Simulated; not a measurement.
According to LDA (plane waves, PAW), Nb2O5 in the monoclinic phase (C2/c; Nb on 8f, O on 8f, O on 4e, O on 8f) relaxes to a = 12.716 Å, b = 4.835 Å, c = 5.487 Å, β = 105.0°. O on 4e has 2 nearest neighbours from 1.90 Å (bent). Against the elements it lies at -2.77 eV/atom, with no fitted shifts.

It is gapped at this level: 2.64 eV (indirect). Electrons at the band edge weigh 0.58, 2.2, 3.2 mₑ (principal values).

The workflow started from a Materials Project entry (that database holds measured and hypothetical structures alike); the Crystallography Open Database files this formula in space group No. 15, but the cells were not matched. Its standing as an ambient phase is unchecked. Symmetry was held in the LDA relaxation; whether a distortion lowers the energy is not shown. No spin polarisation was allowed. The references are the lowest solids computed at this level, not always the standard phases (solids in place of the gases). Spin–orbit coupling is left out wherever it is not named.

Potentials: the later of the program's two PAW sets.
